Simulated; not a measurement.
**Relaxation: CsYbS₂**

The input file (plane waves):

```yaml
crystal:
  lattice:
    - [2.021245, 3.500897, 0.0]
    - [-2.021245, 3.500897, 0.0]
    - [0.0, 0.0, 16.065249]
  atoms:
    - { symbol: Cs, position: [0.3333, 0.3334, 0.25] }
    - { symbol: Cs, position: [0.6666, 0.6667, 0.75] }
    - { symbol: Yb, position: [0.0, 0.0, 0.0] }
    - { symbol: Yb, position: [0.0, 0.0, 0.5] }
    - { symbol: S, position: [0.3333, 0.3334, 0.59251] }
    - { symbol: S, position: [0.6666, 0.6667, 0.09251] }
    - { symbol: S, position: [0.3333, 0.3334, 0.90749] }
    - { symbol: S, position: [0.6667, 0.6667, 0.40749] }
kpoints:
  mp_grid: { grid: [7, 7, 2], shift: [0, 0, 0] }
magnetization:
  spin_polarized: false
scf:
  occupations: { method: cold, width: 0.0269 }
  lower_state_search: "off"
hamiltonian:
  pseudopotentials: { kind: paw }
  xc: r2scan
basis:
  ecutwfc: 500
  fft_grid_basis: typed
relax:
  max_steps: 80
  cell: { p_target: 0.0 }
  f_tol: 0.03
output:
  forces: true
  stress: true
  eigenvalues: true
  bader: true
  populations: true
  elf: true
  write_potential: true
  volumetric_format: npy
  dos:
    e_range: [-12, 8]
    de: 0.05
    projected: { site_lists: { Cs: [Cs], S: [S], Yb: [Yb] } }
checkpoint:
  read: saved_state
```

The command:

```bash
dft run input.yaml --threads 2 --pin off --max-ram 2560MiB --backend cpu --events-out ev --progress --plain --runs-dir out
```

Origin of the cell: a known structure type with other elements, at an estimated volume, so it need not be a known compound.

The saved state is a converged single point of the same cell.

Steps («new basis» is an SCF on plane waves selected anew at the same cell):

```json
{"step": "1", "ΔF (meV/atom)": "0.0", "max force component (eV/Å)": "0.390", "P (GPa)": "-0.38", "volume (Å³)": "227.36", "SCF iterations": "13", "step was": "accepted"}
{"step": "2", "ΔF (meV/atom)": "1.4", "max force component (eV/Å)": "0.438", "P (GPa)": "0.81", "volume (Å³)": "227.31", "SCF iterations": "11", "step was": "rejected"}
{"step": "3", "ΔF (meV/atom)": "-5.3", "max force component (eV/Å)": "0.021", "P (GPa)": "0.20", "volume (Å³)": "227.22", "SCF iterations": "17", "step was": "accepted"}
{"step": "4", "ΔF (meV/atom)": "-5.4", "max force component (eV/Å)": "0.000", "P (GPa)": "0.06", "volume (Å³)": "227.86", "SCF iterations": "8", "step was": "accepted"}
{"step": "5", "ΔF (meV/atom)": "-5.4", "max force component (eV/Å)": "0.000", "P (GPa)": "0.00", "volume (Å³)": "228.19", "SCF iterations": "9", "step was": "accepted"}
{"step": "6", "ΔF (meV/atom)": "-5.4", "max force component (eV/Å)": "0.000", "P (GPa)": "0.00", "volume (Å³)": "228.19", "SCF iterations": "7", "step was": "new basis"}
```

Before:

Space group P6_3/mmc (No. 194); the run's cell has a = 4.042 Å, b = 4.042 Å, c = 16.065 Å, α = 90.00°, β = 90.00°, γ = 60.00°. Shortest distances: S–Yb 2.77 Å, Cs–S 3.44 Å.

After:

Space group P6_3/mmc (No. 194); the run's cell has a = 4.063 Å, b = 4.063 Å, c = 15.958 Å, α = 90.00°, β = 90.00°, γ = 60.00°. Shortest distances: S–Yb 2.74 Å, Cs–S 3.48 Å.

```xyz
8
Lattice="2.0317 3.5190 0.0000 -2.0317 3.5190 0.0000 0.0000 0.0000 15.9584" Properties=species:S:1:pos:R:3 pbc="T T T"
Cs   -0.0001    2.3460    3.9896
Cs   -0.0001    4.6920   11.9688
Yb   -0.0001    0.0000    0.0000
Yb   -0.0001    0.0001    7.9792
S    -0.0001    2.3461    9.4037
S    -0.0001    4.6920    1.4245
S    -0.0001    2.3461   14.5339
S    -0.0001    4.6920    6.5547
```

```
Free energy lowered by  : 5.4 meV/atom
Volume change           : 0.36 %
Final pressure          : 0.00 GPa
Relaxation steps listed : 6
Gap on the mesh         : none (metal)
```

Caveats: f shells without a U or exact exchange are poorly placed; no spin polarisation, so a magnetic state may lie lower; no spin-orbit coupling, though heavy elements are present.

It ran for 8.5 min on 2 threads of Arm Neoverse V2, on a shared host, peak memory 1.2 GiB, from a saved density.
